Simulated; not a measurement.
# MnO, one geometry under several settings

The cell: MnO in a typed cell, space group Cm, 4 atoms, 10.98 Å³ an atom.

Lattice vectors (Å):
```
4.4450 2.2225 2.2225
2.2225 4.4450 2.2225
2.2225 2.2225 4.4450
```

```csv
atom,x,y,z (fractional)
Mn1,0.9973,0.9973,0.0053
Mn2,0.4973,0.4973,0.5054
O3,0.2592,0.2592,0.2316
O4,0.7592,0.7592,0.7316
```

DFT with all electrons, LAPW (development build of 0.2); PBE, scalar-relativistic, point nuclei, basis target 0.25 meV an atom. Sampling: 4×4×4 Γ-centred k-points, fixed occupations. Collinear spin, started from 5, -5, 0, 0 μB on the atoms as listed. With so few k-points the values aren't converged over the zone. A lower state of the open shells, or another order of moments, may exist. Atoms are numbered as listed.

Forces in eV/Å:
```
Mn1  0.003  0.003 -0.009
Mn2  0.003  0.003 -0.009
O3  -0.003 -0.003  0.009
O4  -0.003 -0.003  0.009
```

Stress tensor (GPa, compression positive), pressure -0.46 GPa:
```
-0.55 -1.77 -1.78
-1.77 -0.55 -1.78
-1.78 -1.78 -0.26
```

Absolute spin moment 9.06 μB a cell, net 0.00; in the spheres Mn1 4.29, Mn2 -4.29.

(1) Against the first run, what changes with Dirac core shells (Mn 2p) and a basis target of 0.025 meV?

Answers

(1) The pressure stays at -0.46 GPa, and the forces stay within 0.001 eV/Å. Absolute spin moment 9.06 μB a cell, net 0.00; in the spheres Mn1 4.29, Mn2 -4.29.

Cost: of two timed runs behind this (PBE single point; inputs of 4 atoms), the shorter needed 58 s of wall time and the longer 4.2 min, on one thread (processor not recorded). Launch command: `dft run in.yaml --backend cpu --pin off --plain --threads 1 --events-out e.ndjson --runs-dir o`. The hosts were shared, so the times are rough.
